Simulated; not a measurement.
# Quadrupolar parameters in BePH3O5

The cell is a computed structure from the Materials Project (it need not be an observed phase), atoms as given.

Space group Pna2_1 (No. 33); a = 8.7052, b = 8.9484, c = 5.1685 Å.

| site | Wyckoff | site symmetry | x | y | z |
| --- | --- | --- | --- | --- | --- |
| Be | 4a | 1 | 0.1665 | 0.8993 | 0.5155 |
| H5 | 4a | 1 | 0.0148 | 0.7232 | 0.2348 |
| H6 | 4a | 1 | 0.0585 | 0.6153 | 0.0112 |
| H7 | 4a | 1 | 0.1578 | 0.4212 | 0.6716 |
| P | 4a | 1 | 0.1873 | 0.0833 | 0.9810 |
| O21 | 4a | 1 | 0.9714 | 0.6690 | 0.0872 |
| O22 | 4a | 1 | 0.0152 | 0.1030 | 0.0021 |
| O23 | 4a | 1 | 0.2384 | 0.9930 | 0.7458 |
| O24 | 4a | 1 | 0.2448 | 0.9850 | 0.2289 |
| O25 | 4a | 1 | 0.2280 | 0.7315 | 0.4901 |

One atom of each set is listed.

Method: Kohn–Sham DFT, r2SCAN, plane waves and PAW, scalar-relativistic, 500 eV cutoff, Γ-centred 3×3×4 k-points, Fermi–Dirac smearing 0.02 eV.

V_zz is the principal component of the electric field gradient with the largest magnitude, η = (V_xx − V_yy)/V_zz and C_Q = eQV_zz/h.

⁹Be: I = 3/2, Q = 52.88 mb; 2H: I = 1, Q = 2.858 mb; ¹⁷O: I = 5/2, Q = -25.58 mb. Q values from Pyykkö, Mol. Phys. 116, 1328 (2018).

(1) What field gradients does the calculation give at each kind of site?

Results:

(1) 

```json
{"site": "Be", "atoms": "4", "first shell": "4 O at 1.58–1.80 Å", "V_zz (10²¹ V/m²)": "0.37", "η": "0.45", "C_Q (MHz)": "0.470"}
{"site": "H5", "atoms": "4", "first shell": "1 O at 0.98 Å; also 2 O at 2.10–2.28 Å", "V_zz (10²¹ V/m²)": "3.65", "η": "0.12", "C_Q (MHz)": "0.253"}
{"site": "H6", "atoms": "4", "first shell": "1 O at 0.98 Å", "V_zz (10²¹ V/m²)": "3.78", "η": "0.12", "C_Q (MHz)": "0.261"}
{"site": "H7", "atoms": "4", "first shell": "1 O at 1.06 Å; also 1 O at 1.45 Å", "V_zz (10²¹ V/m²)": "1.25", "η": "0.35", "C_Q (MHz)": "0.086"}
{"site": "P", "atoms": "4", "first shell": "4 O at 1.51–1.63 Å", "V_zz (10²¹ V/m²)": "3.74", "η": "0.24", "C_Q (MHz)": "–"}
{"site": "O21", "atoms": "4", "first shell": "2 H at 0.98 Å, angle 105°; also 1 H at 1.45 Å", "V_zz (10²¹ V/m²)": "-14.72", "η": "0.74", "C_Q (MHz)": "9.10"}
{"site": "O22", "atoms": "4", "first shell": "1 P at 1.51 Å, 1 Be at 1.58 Å, angle 172°; also 1 H at 2.10 Å", "V_zz (10²¹ V/m²)": "10.75", "η": "0.17", "C_Q (MHz)": "-6.65"}
{"site": "O23", "atoms": "4", "first shell": "1 P at 1.53 Å, 1 Be at 1.58 Å, angle 140°", "V_zz (10²¹ V/m²)": "10.27", "η": "0.15", "C_Q (MHz)": "-6.35"}
{"site": "O24", "atoms": "4", "first shell": "1 H at 1.06 Å, 1 P at 1.63 Å, 1 Be at 1.80 Å", "V_zz (10²¹ V/m²)": "-11.65", "η": "0.73", "C_Q (MHz)": "7.21"}
{"site": "O25", "atoms": "4", "first shell": "1 P at 1.52 Å, 1 Be at 1.60 Å, angle 170°", "V_zz (10²¹ V/m²)": "10.91", "η": "0.05", "C_Q (MHz)": "-6.75"}
```

At H5, H6 and H7 V_zz points along its bond to O (within 3°) in each case. At O22 and O25 V_zz points along the line of its two bonds (within 4°) in each case. At O21 V_zz stands upright on the plane of its two bonds (within 11°).

P has no stable isotope with a ground-state quadrupole moment in the table, so no C_Q is given.

The largest force is 0.6 eV/Å, so the atoms aren't at the calculated equilibrium and relaxing them would move these values. The lattice is static: at room temperature water may turn and average the couplings of its hydrogen.

Hardware: 1 thread of Arm Neoverse V1 (aarch64; 8 cores open to the job, memory cap 2.5 GiB, no GPU), a shared host with a load of 0.6 a core. Wall time 4 min, CPU time 4 min, peak memory 1.6 GiB.
